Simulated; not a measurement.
Starting cell, hypothetical Pd (diamond):

```
CELL_PARAMETERS angstrom
      0.00000     5.80919     5.80919
      2.90459     2.90459     5.80919
      2.90459     2.90459     0.00000
ATOMIC_POSITIONS crystal
  Pd 0.00000 0.75000 0.75000
  Pd 0.50000 0.75000 0.75000
  Pd 0.00000 0.50000 0.50000
  Pd 0.50000 0.50000 0.50000
```

The atoms move by Q₁u₁ + Q₂u₂, where u₁ and u₂ are phonon patterns at X = (0.5, 0.5, 0.0) with harmonic wavenumbers 58i cm⁻¹ and 58i cm⁻¹; the cell is fixed. The undisplaced cell, held in its symmetry, isn't the lowest point of the map. (q is in reciprocal vectors of the primitive cell; the cell shown is doubled to hold the pattern.)

| atom | u₁ | u₂ |
|---|---|---|
| Pd1 | (-0.995, -0.098, 0.000) | (-0.098, 0.995, 0.000) |
| Pd2 | (0.995, 0.098, 0.000) | (0.098, -0.995, 0.000) |
| Pd3 | (-0.098, -0.995, 0.000) | (0.995, -0.098, 0.000) |
| Pd4 | (0.098, 0.995, 0.000) | (-0.995, 0.098, 0.000) |

These are PBE (plane waves to 420 eV, PAW, scalar-relativistic) values and carry that method's errors. k mesh 11×11×11 (Γ-centred), Fermi-Dirac smearing 0.05 eV. E stands for the smeared free energy. With partly filled bands, energies and forces of such displacements shift with the k mesh and the smearing. Pd is run without spin polarisation. Pd was placed on the diamond prototype; in this space group it isn't among the measured cells at hand, so it is a hypothetical phase, unless it forms under other conditions; the measured ambient cells at hand have space group No. 225. Pd was relaxed with its symmetry unable to fall. ΔE is measured from the undisplaced structure. Axes are in Å.

```csv
ΔE (eV/cell),Q₁ = -0.594,Q₁ = -0.396,Q₁ = -0.198,Q₁ = 0.000,Q₁ = 0.198,Q₁ = 0.396,Q₁ = 0.594
Q₂ = -0.594,?,?,?,-0.596,-0.581,-0.427,?
Q₂ = -0.396,-0.427,-0.344,-0.328,-0.349,-0.368,-0.344,?
Q₂ = -0.198,-0.581,-0.368,-0.175,-0.100,-0.175,-0.328,?
Q₂ = 0.000,-0.596,-0.349,-0.100,0.000,-0.100,-0.349,-0.596
Q₂ = 0.198,?,-0.328,-0.175,-0.100,-0.175,-0.368,-0.581
Q₂ = 0.396,?,-0.344,-0.368,-0.349,-0.328,-0.344,-0.427
Q₂ = 0.594,?,-0.427,-0.581,-0.596,?,?,?
```

Q: What belongs in the gaps?

A: 
- Q₂ = -0.594, Q₁ = -0.594: -0.265
- Q₂ = -0.594, Q₁ = -0.396: -0.313
- Q₂ = -0.594, Q₁ = -0.198: -0.466
- Q₂ = -0.594, Q₁ = 0.594: -0.265
- Q₂ = -0.396, Q₁ = 0.594: -0.313
- Q₂ = -0.198, Q₁ = 0.594: -0.466
- Q₂ = 0.198, Q₁ = -0.594: -0.466
- Q₂ = 0.396, Q₁ = -0.594: -0.313
- Q₂ = 0.594, Q₁ = -0.594: -0.265
- Q₂ = 0.594, Q₁ = 0.198: -0.466
- Q₂ = 0.594, Q₁ = 0.396: -0.313
- Q₂ = 0.594, Q₁ = 0.594: -0.265

(For displaced atoms, the force is minus the slope of the energy, and its curvature is a force constant, which sets phonon frequencies.)
